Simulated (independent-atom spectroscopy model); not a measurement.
## HoPt₂: microprobe k-ratios

Material: HoPt₂, density 16.859 g/cm³ (from a cell in the Crystallography Open Database). k-ratios are calculated against notional pure-element standards by Monte Carlo with 8000 tracks; absorption is included, secondary fluorescence is not, and H to Be give no line.

Input settings:

```yaml
task: "epma"
elements: ["Ho", "Pt"]
counts: [1, 2]
density: 16.859   # g/cm^3
beam_energy: 25.0   # keV
take_off_angle: 52.5   # deg
```

Beam 25 keV at normal incidence, take-off angle 52.5°.

```
 line  mass share (%)  k-ratio  k / mass fraction  escaping fraction  mean depth (nm)
Ho Lα            29.7    0.293               0.99               0.89              210
Pt Mα            70.3    0.533               0.76               0.47              250
```

Run: 0.95 s of CPU time on 1 thread of Intel(R) Xeon(R) Processor @ 2.60GHz (shared host), peak memory 0.87 GiB. The time includes the standards where they had not yet been cached.
